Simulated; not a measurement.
# NbIn$_{2}$: settings compared

Run with:

```bash
dft run input.yaml --threads 1 --pin off --max-ram 2560MiB --backend cpu --events-out ev --progress --plain --runs-dir out
```

input.yaml:

```yaml
crystal:
  lattice:
    - [2.69508, 4.668013, 0.0]
    - [-2.69508, 4.668013, 0.0]
    - [0.0, 0.0, 7.360184]
  atoms:
    - { symbol: Nb, position: [0.5, 0.5, 0.5] }
    - { symbol: Nb, position: [0.5, 0.0, 0.83333] }
    - { symbol: Nb, position: [0.0, 0.5, 0.16667] }
    - { symbol: In, position: [0.16667, 0.16667, 0.5] }
    - { symbol: In, position: [0.83333, 0.33334, 0.83333] }
    - { symbol: In, position: [0.66666, 0.16667, 0.16667] }
    - { symbol: In, position: [0.83333, 0.83333, 0.5] }
    - { symbol: In, position: [0.16667, 0.66666, 0.83333] }
    - { symbol: In, position: [0.33334, 0.83333, 0.16667] }
  symmetry: { tolerance: 0.0003 }
kpoints:
  mp_grid: { grid: [4, 4, 3], shift: [0, 0, 0] }
magnetization:
  spin_polarized: false
scf:
  occupations: { method: gaussian, width: 0.0152 }
hamiltonian:
  pseudopotentials: { kind: paw }
  xc: pbe
basis:
  ecutwfc: 420
output:
  forces: true
  stress: true
  eigenvalues: true
```

Origin of the cell: a known structure type with other elements, at an estimated volume, so it need not be a known compound.

Output of this run (shortened):

```
Warning: the atoms were moved onto the symmetric positions of the space group found under crystal.symmetry.tolerance 3.0e-4 (fractional; no operation is sought that the atoms, as they stand i […]
Pseudopotentials: kind: paw
Pseudopotential: Nb, paw, valence charge 13, recommended cutoff 420 eV (normal), Nb.paw
Pseudopotential: In, paw, valence charge 13, recommended cutoff 420 eV (normal), In.paw
Functional definition: PBE
  exchange = pbe_x(kappa = kappa, mu = beta*pi^2/3)
  correlation = pbe_c(beta = beta)
Crystal: 9 atoms, lattice volume = 185.192 Å³
Basis set: ecut = 420 eV, 3583 PW (Γ), exchange–correlation on 80×80×100 points (8 copies of the dense FFT grid, shifted against one another)
Bands: 71, of which v1, the nominal top of the filled ones, is band 59 counted from 1 (58 counted from 0)
Symmetry: 12 space group operations
Space group: P6222 (ITA 180), of the structure as read, at distance tolerance 1.7e-3 Å
[… 5 lines left out …]
Initial density: superposition of atomic densities (neutral atoms: chi_scale 0, normalization atom), corrected by the library's trained network
Functional: x = pbe(κ = 0.804, μ = 0.219515), c = pbe(β = 0.066725)
SCF iter   1: F=—  HF=-47241.491641 eV  Δρ=5.09e-3  dr2=6.95e-2  defer=4
SCF iter   2: F=—  HF=-47241.479015 eV  Δρ=2.56e-3  dr2=1.63e-2  defer=54
SCF iter   3: F=—  HF=-47241.475670 eV  Δρ=5.09e-4  dr2=3.78e-4  defer=54
SCF iter   4: F=—  HF=-47241.475682 eV  Δρ=8.75e-5  dr2=1.25e-5  defer=54
SCF iter   5: F=—  HF=-47241.475672 eV  Δρ=2.06e-5  dr2=5.33e-7  defer=54
SCF iter   6: F=-47241.475672 eV  HF=-47241.475672 eV  Δρ=4.31e-6  dr2=2.99e-8
SCF 1 converged in 6 iterations: F = -47241.475672 eV  dr2 = 2.99e-8
SCF converged after 6 iterations
Free energy (F): -47241.475672 eV
Harris-Foulkes:  -47241.475672 eV  (|F-HF|=4.46e-9)
Internal energy: -47241.474071 eV  (E = F + TS)
E sigma→0 (E₀):  -47241.474872 eV
Entropy (-TS):   -0.001602 eV (-0.178 meV/atom)
Fermi energy:    13.910301 eV
--- Per-component energies (eV) ---
  E_band       = -185.071175
  E_kinetic    = 2642.661195
  E_local      = -7904.180109  (includes V_loc(G=0)·N_el)
  E_nonlocal   = 2560.460840
  E_hartree    = 2945.834668
  E_xc         = -1821.822833
  E_vxc        = -1239.553430  (∫ρ·V_xc dr)
  E_paw        = -34145.751748  (= ΣΔE_a)
  E_vpaw       = -2136.133184  (= ΣTr[D̂ρ^β])
  E_aug_tail   = 0.000174  (compensation charges beyond the density's cutoff)
  E_ewald      = -11518.676258
  E_smearing   = -0.001602  (= −TS)
  Σ components = -47241.475672   (vs F -47241.475672, Δ=0.00e0)
--- Forces (eV/Å), atoms counted from 1 ---
  atom   1  Nb     0.000000     0.000000     0.000000
  atom   2  Nb     0.000000    -0.000000     0.000000
  atom   3  Nb     0.000000    -0.000000     0.000000
  atom   4  In    -0.000000     0.604611     0.000000
  atom   5  In    -0.523608     0.302305     0.000000
  atom   6  In    -0.523608    -0.302305     0.000000
  atom   7  In     0.000000    -0.604611    -0.000000
  atom   8  In     0.523608    -0.302305    -0.000000
  atom   9  In     0.523608     0.302305     0.000000
  max |Σ_I F_I| component: 2.22e-16 eV/Å
--- Stress (GPa, compression-positive) ---
        3.135065       0.000000      -0.000000
        0.000000       3.135065      -0.000000
       -0.000000      -0.000000       5.737839
  P = ⅓ Tr σ = 4.0027 GPa (40.027 kbar)
```

The same input was run again with these changes:

1. `scf.lower_state_search` default → "off"
2. `hamiltonian.hubbard` default → { sites: [{ species: Nb, l: d, u_eff: 5.0 }], double_counting: amf }; `scf.lower_state_search` default → "off"
3. `kpoints.mp_grid.grid` [4, 4, 3] → [3, 3, 2]
4. `magnetization` { spin_polarized: false } → default; `crystal.atoms[0].spin` default → 2.0; `scf.max_iter` default → 75; typed moments: Nb1 2

```json
{"run": "base", "end": "converged", "SCF iterations": "6", "P (GPa)": "4.00", "max force component (eV/Å)": "0.605", "gap on mesh (eV)": "none", "moment (μB)": "–", "ΔE(σ→0) (meV/atom)": "0"}
{"run": "1", "end": "converged", "SCF iterations": "6", "P (GPa)": "4.00", "max force component (eV/Å)": "0.605", "gap on mesh (eV)": "none", "moment (μB)": "–", "ΔE(σ→0) (meV/atom)": "0.00"}
{"run": "2", "end": "converged", "SCF iterations": "14", "P (GPa)": "6.06", "max force component (eV/Å)": "0.403", "gap on mesh (eV)": "none", "moment (μB)": "–", "ΔE(σ→0) (meV/atom)": "–"}
{"run": "3", "end": "converged", "SCF iterations": "6", "P (GPa)": "3.89", "max force component (eV/Å)": "0.550", "gap on mesh (eV)": "none", "moment (μB)": "–", "ΔE(σ→0) (meV/atom)": "3.52"}
{"run": "4", "end": "input refused", "SCF iterations": "0", "P (GPa)": "–", "max force component (eV/Å)": "–", "gap on mesh (eV)": "–", "moment (μB)": "–", "ΔE(σ→0) (meV/atom)": "–"}
```

Energies are compared only where functional, datasets, charge and starting cell are the same.

Not properties of the system: run 3 (too coarse or loose: `kpoints.mp_grid.grid` = [3, 3, 2]).

Caveats of the base run: no moments, though an odd count or open d shells may carry them; the k mesh is coarse if the cell is a metal.

The base run took 6.4 s on 1 thread of Arm Neoverse V2, with other jobs on the host, peak memory 0.41 GiB, from the program's own first density.
